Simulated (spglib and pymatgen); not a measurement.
CdGeAs2 in I-42d

Space group I-42d (No. 122); a = 5.978 Å, b = 5.978 Å, c = 11.329 Å, α = 90.00°, β = 90.00°, γ = 90.00°

| atom | site | symmetry | x | y | z |
|---|---|---|---|---|---|
| Cd | 4b | -4.. | 0.0000 | 0.0000 | 0.5000 |
| Ge | 4a | -4.. | 0.0000 | 0.0000 | 0.0000 |
| As | 8d | .2. | 0.2500 | 0.2788 | 0.3750 |

The cell is strained by +3 % along [010]; perpendicular directions and fractional coordinates are kept.

### Question
What space group results, and how do the sites split?

### Answer
Orthorhombic, point group 222 (order 4, from 8), Pearson symbol oI16. (No energy is implied.) Sites in one of the equivalent settings:

Space group I2₁2₁2₁ (No. 24); a = 5.9778 Å, b = 6.1571 Å, c = 11.3286 Å, α = β = γ = 90.00°

```json
[
 {"atom": "Cd", "site": "4c", "symmetry": "..2", "x": "0.5000", "y": "0.2500", "z": "0.1250"},
 {"atom": "Ge", "site": "4c", "symmetry": "..2", "x": "0.0000", "y": "0.2500", "z": "0.3750"},
 {"atom": "As", "site": "4a", "symmetry": "2..", "x": "0.2212", "y": "0.5000", "z": "0.2500"},
 {"atom": "As", "site": "4b", "symmetry": ".2.", "x": "0.2500", "y": "0.0288", "z": "0.5000"}
]
```

The structure is the DFT-relaxed one (GGA, GGA+U or r2SCAN) of Materials Project entry mp-4953. By spglib and pymatgen, symprec 0.01 Å.
